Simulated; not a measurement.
La2O3:
```cif
data_La2O3
_chemical_formula_sum 'La2 O3'
_space_group_name_H-M_alt 'P-3m1'
_space_group_IT_number 164
_space_group_name_Hall '-P 3 2"'
_cell_length_a 3.94040
_cell_length_b 3.94040
_cell_length_c 6.18755
_cell_angle_alpha 90.000
_cell_angle_beta 90.000
_cell_angle_gamma 120.000
loop_
_atom_site_label
_atom_site_type_symbol
_atom_site_symmetry_multiplicity
_atom_site_Wyckoff_symbol
_atom_site_fract_x
_atom_site_fract_y
_atom_site_fract_z
_atom_site_occupancy
La1 La 2 d 0.33333 0.66667 0.24737 1
O1 O 2 d 0.66667 0.33333 0.35470 1
O2 O 1 a 0.00000 0.00000 0.00000 1
```

Relaxed at zero pressure with PBE (plane waves, PAW).

Q: The volume is lowered by 9 % and shape and atoms relax at that volume. What pressure results, and how do the axes share the change?

A: 12.2 GPa; a -1.6 %, b -1.6 %, c -6.0 %; the energy rises by 53 meV/atom.

Q: The gap sampled on the k-mesh is 3.86 eV before. And after?

A: 3.93 eV.

Q: Give the new structure.

A: 
Space group P-3m1 (No. 164); a = b = 3.878 Å, c = 5.814 Å, α = β = 90.00°, γ = 120.00°

| atom | site | symmetry | x | y | z |
|---|---|---|---|---|---|
| La | 2d | 3m. | 0.3333 | 0.6667 | 0.2400 |
| O | 2d | 3m. | 0.6667 | 0.3333 | 0.3500 |
| O | 1a | -3m. | 0.0000 | 0.0000 | 0.0000 |

The phase is kept; no other phase was compared at this pressure.

The PBE relaxation kept the symmetry of its start; phonons on a q-mesh, run only for the zero-pressure cell, show no instability there. Scalar-relativistic: spin–orbit coupling is off unless named, which matters more the heavier the elements.

Potentials: the later of the program's two PAW sets.
